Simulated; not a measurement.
ScCuO2:
```xyz
4
Lattice="1.5837 0.9143 5.5856 -1.5837 0.9143 5.5856 0.0000 -1.8287 5.5856" Properties=species:S:1:pos:R:3 pbc="T T T"
Sc     0.0000     0.0000     8.3784
Cu     0.0000     0.0000     0.0000
O      0.0000     0.0000    14.9686
O      0.0000     0.0000     1.7882
```

Relaxed with LDA.

Problem. Decompose the optical modes at the zone centre into irreducible representations, and say which are infrared and Raman allowed.

Solution. Point group -3m: Γ_opt = A1g + 2A2u + Eg + 2Eu. Infrared: A2u, Eu. Raman: A1g, Eg.

Problem. Assign frequencies (DFPT, LDA (plane waves, PAW); without the LO–TO term).

Solution. Eu 137, A2u 343, Eu 368, Eg 401, A2u 662, A1g 719 cm⁻¹.

Space group R-3m. The workflow started from a Materials Project entry (that database holds measured and hypothetical structures alike); the Crystallography Open Database files this formula in space group No. 166, but the cells were not matched. Its standing as an ambient phase is unchecked. Symmetry was held in the LDA relaxation; of distortions, only those at the zone centre were tested. The run is not spin-polarised. No Hubbard U is applied.

Potentials: the later of the program's two PAW sets.
